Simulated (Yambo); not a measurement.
Material: a free-standing MoS$_{2}$ monolayer (symmetry P-6m2, slab cell 16.1 Å high); a = b = 3.154 Å, c = 16.100 Å, α = β = 90.00°, γ = 120.00° (3 atoms in the cell). The layer was cut from Materials Project entry mp-1018809 and relaxed with PBE+D3(BJ) in a cell 16.1 Å high, with the Coulomb interaction truncated along z.

With norm-conserving PBE (Quantum ESPRESSO, 80 Ry, no spin-orbit coupling), the gap between the mesh's edge points (K → K) is 1.778 eV.

### Question
What does a G0W0 run in Yambo give for it (6×6×1 Γ-centred k mesh, bands 2 to 94 and a 6 Ry block in the screening, 94 bands in G with the Bruneval-Gonze terminator, plasmon pole fitted at 27.2 eV, slab-truncated Coulomb interaction, stochastic integration of W near q = 0)?

### Answer
The correction is 0.798 eV, giving 2.575 eV, 1.4 times the PBE value.  Convergence of the G0W0 settings was not tested. Spin-orbit splittings are left out.
